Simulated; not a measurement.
Data:

Cs$_{2}$ScAgCl$_{6}$:
```
CELL_PARAMETERS angstrom
      0.00000     5.23430     5.23430
      5.23430     0.00000     5.23430
      5.23430     5.23430     0.00000
ATOMIC_POSITIONS crystal
  Cs 0.75000 0.75000 0.75000
  Cs 0.25000 0.25000 0.25000
  Sc 0.00000 0.00000 0.00000
  Ag 0.50000 0.50000 0.50000
  Cl 0.76145 0.23855 0.23855
  Cl 0.23855 0.76145 0.76145
  Cl 0.23855 0.76145 0.23855
  Cl 0.76145 0.23855 0.76145
  Cl 0.23855 0.23855 0.76145
  Cl 0.76145 0.76145 0.23855
```

This is the r²SCAN-relaxed structure.

Task: All from DFT-r²SCAN with PAW potentials, unless another level is named. Estimate the Bader charges.

Result: Cs +0.89, Sc +2.01, Ag +0.67, Cl -0.74 e.

Space group Fm-3m. The workflow started from a Materials Project entry (that database holds measured and hypothetical structures alike); the Crystallography Open Database copy checked does not list it. Whether it is the stable phase at ambient conditions was not checked. The cell was relaxed with r²SCAN under the symmetry of its start; whether a distortion lowers the energy is not shown. The run is not spin-polarised. Spin–orbit coupling is left out wherever it is not named.

Potentials: the later of the program's two PAW sets.
